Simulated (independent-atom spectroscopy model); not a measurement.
Simulated: angle-resolved photoelectron peak ratio of a uniform film on a substrate, with effective attenuation lengths from TPP-2M inelastic mean free paths (nominal band gaps) corrected for elastic scattering by the single-scattering albedo, Dirac-Hartree-Slater cross sections, magic-angle geometry in the dipole approximation. Angles are from the surface normal. Film LiNbO₃ (4.22 g/cm³) on SrTiO₃ (5.12 g/cm³), photon energy 1486.7 eV, peaks Nb 3p3/2 (film) and Ti 2p3/2 (substrate).

Attenuation lengths: 1.99 nm for the film peak in the film, 1.85 nm for the substrate peak in the film and 1.69 nm in the substrate.

Question: The model is R = R∞·[1 − exp(−d/(L_f cos θ))]/exp(−d/(L_s cos θ)), with L_f and L_s the lengths of the film and substrate peaks in the film, and R∞ = 1.316 the ratio of the two bulk signals. How thick is the film?

```csv
emission angle (°),film/substrate ratio
0,22.7
10,23.8
20,27.7
30,36.6
40,57.6
45,79.7
50,121
55,211
```

Answer: d = 5.4 nm. At normal emission 1 − exp(−d/L_f) = 0.934 and exp(−d/L_s) = 0.0541, which gives R ≈ 22.7.
